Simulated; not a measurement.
ZnF2:
```
ZnF2
1.0
    4.80081     0.00000     0.00000
    0.00000     4.80081     0.00000
    0.00000     0.00000     3.17521
Zn F
2 4
Direct
  0.00000   0.00000   0.00000
  0.50000   0.50000   0.50000
  0.30437   0.30437   0.00000
  0.19563   0.80437   0.50000
  0.69563   0.69563   0.00000
  0.80437   0.19563   0.50000
```

Relaxed with PBE.

Problem. Decompose the optical modes at the zone centre into irreducible representations, and say which are infrared and Raman allowed.

Solution. Point group 4/mmm: Γ_opt = A1g + A2g + A2u + B1g + 2B1u + B2g + Eg + 3Eu. Infrared: A2u, Eu. Raman: A1g, B1g, B2g, Eg.

Problem. Assign frequencies (DFPT, DFT-PBE with PAW potentials; without the LO–TO term).

Solution. B1g 72, B1u 114, Eu 160, Eg 221, Eu 225, A2g 239, A2u 272, A1g 306, B1u 331, Eu 345, B2g 480 cm⁻¹.

Subscripts of B labels follow the axes of the standard setting.

Space group P4_2/mnm (rutile). The cell was relaxed with PBE under the symmetry of its start; phonons on a q-mesh show no instability.

Potentials: the later of the program's two PAW sets.
